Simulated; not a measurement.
A starting guess for ZnGaNO:

```yaml
crystal:
  lattice:
    - [5.48510, 0.00000, 0.00000]
    - [0.00000, 6.47772, 0.00000]
    - [0.00000, 0.00000, 5.22361]
  atoms:
    - { symbol: Zn, position: [0.08300, 0.62500, 0.00000] }
    - { symbol: Zn, position: [0.91700, 0.37500, 0.50000] }
    - { symbol: Zn, position: [0.58300, 0.87500, 0.00000] }
    - { symbol: Zn, position: [0.41700, 0.12500, 0.50000] }
    - { symbol: Ga, position: [0.07800, 0.12500, 0.00000] }
    - { symbol: Ga, position: [0.92200, 0.87500, 0.50000] }
    - { symbol: Ga, position: [0.57800, 0.37500, 0.00000] }
    - { symbol: Ga, position: [0.42200, 0.62500, 0.50000] }
    - { symbol: O, position: [0.06800, 0.11200, 0.36500] }
    - { symbol: O, position: [0.93200, 0.88800, 0.86500] }
    - { symbol: O, position: [0.56800, 0.38800, 0.36500] }
    - { symbol: O, position: [0.43200, 0.61200, 0.86500] }
    - { symbol: N, position: [0.09500, 0.64000, 0.39500] }
    - { symbol: N, position: [0.90500, 0.36000, 0.89500] }
    - { symbol: N, position: [0.59500, 0.86000, 0.39500] }
    - { symbol: N, position: [0.40500, 0.14000, 0.89500] }
```

Problem. What pressure and largest force component does r²SCAN (plane waves, PAW) find here?

Solution. 1.7 GPa and 1.03 eV/Å.

Problem. Cell and atoms are relaxed under the start's symmetry. What changes?

Solution. The volume grows by 0.7 % and the energy changes by -35 meV/atom; space group Pna2_1. Structure at the end of this first relaxation, on a 5×4×5 k-mesh:
```yaml
crystal:
  lattice:
    - [5.60103, 0.00000, 0.00000]
    - [0.00000, 6.43196, 0.00000]
    - [0.00000, 0.00000, 5.18728]
  atoms:
    - { symbol: Zn, position: [0.07655, 0.61499, 0.00936] }
    - { symbol: Zn, position: [0.92345, 0.38501, 0.50936] }
    - { symbol: Zn, position: [0.57655, 0.88501, 0.00936] }
    - { symbol: Zn, position: [0.42345, 0.11499, 0.50936] }
    - { symbol: Ga, position: [0.08156, 0.13419, 0.99493] }
    - { symbol: Ga, position: [0.91844, 0.86581, 0.49493] }
    - { symbol: Ga, position: [0.58156, 0.36581, 0.99493] }
    - { symbol: Ga, position: [0.41844, 0.63419, 0.49493] }
    - { symbol: O, position: [0.07040, 0.11384, 0.36719] }
    - { symbol: O, position: [0.92960, 0.88616, 0.86719] }
    - { symbol: O, position: [0.57040, 0.38616, 0.36719] }
    - { symbol: O, position: [0.42960, 0.61384, 0.86719] }
    - { symbol: N, position: [0.09812, 0.63302, 0.38853] }
    - { symbol: N, position: [0.90188, 0.36698, 0.88853] }
    - { symbol: N, position: [0.59812, 0.86698, 0.38853] }
    - { symbol: N, position: [0.40188, 0.13302, 0.88853] }
```

The start of the workflow was typed in or built on a structure type; neither database checked (COD, Materials Project) lists it. Its standing as an ambient phase is unchecked. The r²SCAN relaxation kept the symmetry of its start; its stability against distortions is not shown here.

Potentials: the earlier of the program's two PAW sets. The files were generated under PBE; for other functionals the program regenerates the frozen cores, and for LDA and PBEsol the local potential too.
